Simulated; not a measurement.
ZnO (wurtzite, space group No. 186) under volume change, PBE (plane waves, PAW), shape and atoms relaxed at each volume.

```
V (Å³/atom)  E − E(relaxed) (meV/atom)  P (GPa)  gap on the k-mesh (eV)
-----------  -------------------------  -------  ----------------------
11.216                            47.7    14.99                    0.88
11.586                            20.0     9.15                    0.83
11.956                             4.7     4.21                    0.79
12.326                             0.0     0.01                    0.74
12.695                             4.2    -3.56                    0.70
13.065                            16.0    -6.60                    0.66
13.435                            34.3    -9.18                    0.61
```

Question: What does a third-order Birch–Murnaghan fit give for V₀, B₀ and B′?

Answer: V₀ = 12.33 Å³/atom, B₀ = 129 GPa, B′ = 4.4.

Question: How does the gap respond to pressure near equilibrium?

Answer: dE_g/d ln V ≈ -1.5 eV, so dE_g/dP = −(dE_g/d ln V)/B₀ ≈ 11 meV/GPa (for the gap sampled on this mesh).

Space group P6_3mc (wurtzite). The PBE relaxation kept the symmetry of its start.

Potentials: the later of the program's two PAW sets.
